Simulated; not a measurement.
A starting guess for P:

```
CELL_PARAMETERS angstrom
      1.65680    -5.23900     0.00000
      1.65680     5.23900     0.00000
      0.00000     0.00000     4.37630
ATOMIC_POSITIONS crystal
  P  0.39832 0.60168 0.58056
  P  0.60168 0.39832 0.41944
  P  0.89832 0.10168 0.91944
  P  0.10168 0.89832 0.08056
```

What pressure and largest force component does r²SCAN in a plane-wave PAW code find here?

1.1 GPa and 0.19 eV/Å.

Cell and atoms are relaxed under the start's symmetry. What changes?

The volume grows by 9.1 % and the energy changes by -11 meV/atom; space group Cmce. Structure at the end of this first relaxation, on a coarse k-mesh:
```
CELL_PARAMETERS angstrom
      1.65045    -5.50883     0.00000
      1.65045     5.50883     0.00000
      0.00000     0.00000     4.55678
ATOMIC_POSITIONS crystal
  P  0.40463 0.59537 0.58850
  P  0.59537 0.40463 0.41150
  P  0.90463 0.09537 0.91150
  P  0.09537 0.90463 0.08850
```

The cell was relaxed with r²SCAN under the symmetry of its start. A crystal of weakly bound layers computed without a dispersion correction: the cell and the soft elastic constants depend strongly on that.

Potentials: the later of the program's two PAW sets.
